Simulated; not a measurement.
MoSe2 in space group R3m (No. 160; Mo on 3a, Se on 3a, Se on 3a), the unnamed program at the PBE+D3(BJ) level (PAW), all energies at zero smearing, with the estimated change up to a 700 eV cutoff added, with one set of potentials and settings (totals compare only within such a set). Cell of 3 atoms (1 Mo, 2 Se): -15897.588 eV.

```csv
element,reference phase,E (eV/atom)
Mo,"Im-3m, 1 atoms in the cell",-4956.7390
Se,"P3_121, 3 atoms in the cell",-5469.4069
```

Formation energy per atom, worked out: (-15897.588 − 1×(-4956.7390) − 2×(-5469.4069))/3 = -0.678 eV/atom (-65 kJ per mol of atoms), at 0 K, without zero-point energy or fitted corrections.

The first step of the workflow began from a Materials Project structure, measured or hypothetical; the Crystallography Open Database copy checked does not list it. It is not the phase usual at ambient conditions (space group No. 194). The PBE+D3(BJ) relaxation kept the symmetry of its start; of distortions, only those at the zone centre were tested. No spin polarisation was allowed. The references are the lowest solids computed at this level, not always the standard phases.

Potentials: the later of the program's two PAW sets.
